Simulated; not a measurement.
Relaxed-ion elastic tensor of Y3Si5 in space group P-62m (No. 189; Y on 3f, Si on 2d, Si on 3g) in GPa (Voigt order), the unnamed program at the PBEsol level (PAW); density 4.45 g/cm³, 18.99 Å³ per atom.

```
 169  19.4  62.0   0.0   0.0   0.0
19.4   169  62.0   0.0   0.0   0.0
62.0  62.0   179   0.0   0.0   0.0
 0.0   0.0   0.0  88.2   0.0   0.0
 0.0   0.0   0.0   0.0  88.2   0.0
 0.0   0.0   0.0   0.0   0.0  75.0
```

Q: Is the crystal mechanically stable?

A: Yes: the smallest eigenvalue of C is 75.0 GPa.

Q: Work out the Voigt, Reuss and Hill averages.

A: K_V = 89.4, K_R = 87.4, K_H = 88.4; G_V = 75.2, G_R = 71.5, G_H = 73.4 GPa.

Q: Give Young's modulus, Poisson's ratio, Pugh's ratio and the universal anisotropy index.

A: E = 9KG/(3K + G) = 172 GPa; ν = 0.17; K/G = 1.20 (brittle by the Pugh limit of 1.75); A_U = 5G_V/G_R + K_V/K_R − 6 = 0.28.

Q: Estimate the sound speeds and the Debye temperature.

A: v_l = √((K + 4G/3)/ρ) = 6470 m/s, v_t = √(G/ρ) = 4060 m/s, mean 4470 m/s; Θ = (h/k)(3n/4πV)^(1/3) v_m = 499 K.

Q: Solve the Christoffel equation for the three sound speeds along x, y, z.

A: Eigenvalues of C_ijkl n_j n_l equal ρv². In km/s, slowest first: x 4.11, 4.45, 6.17; y 4.11, 4.45, 6.17; z 4.45, 4.45, 6.34.

Q: How much does each axis shrink under pressure?

A: Linear compressibilities β_i = Σ_j S_ij (j = 1 to 3): x 4.5, y 4.5, z 2.5 per TPa.

The start of the workflow was typed in or built on a structure type; neither database checked (COD, Materials Project) lists it. Its standing as an ambient phase is unchecked. The PBEsol relaxation kept the symmetry of its start; of distortions, only those at the zone centre were tested. The run is not spin-polarised. As this level gives no gap, shear constants depend on the k-mesh and smearing (Fermi–Dirac, 0.1 eV here).

Potentials: the earlier of the program's two PAW sets. The files were generated under PBE; for other functionals the program regenerates the frozen cores, and for LDA and PBEsol the local potential too.
